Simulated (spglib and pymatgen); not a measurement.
# TlCl: one structure

```
CELL_PARAMETERS angstrom
      3.83747     0.00000     0.00000
      0.00000     3.83747     0.00000
      0.00000     0.00000     3.83747
ATOMIC_POSITIONS crystal
  Tl 0.00000 0.00000 0.00000
  Cl 0.50000 0.50000 0.50000
```

Task: Give the reciprocal lattice vectors (with 2π) and the volume of the Brillouin zone.

Result: rows in 1/Å:
```
1.6373  0.0000  0.0000
0.0000  1.6373  0.0000
0.0000  0.0000  1.6373
```

Zone volume 4.389 Å⁻³.

Task: How many irreducible k-points remain of a Γ-centred 6×6×6 mesh, with time reversal?

Result: 20 of 216.

Task: Which high-symmetry points and path would a band plot use?

Result: This is not unique; one that fits is the path of Hinuma et al. (seekpath, lattice type cP2): Γ–X, X–M, M–Γ, Γ–R, R–X, R–M.

| point | k1 | k2 | k3 |
|---|---|---|---|
| Γ | 0.0000 | 0.0000 | 0.0000 |
| X | 0.0000 | 0.5000 | 0.0000 |
| M | 0.5000 | 0.5000 | 0.0000 |
| R | 0.5000 | 0.5000 | 0.5000 |

Structure: Materials Project mp-23167, relaxed with DFT. Worked out with spglib and pymatgen to 0.01 Å.
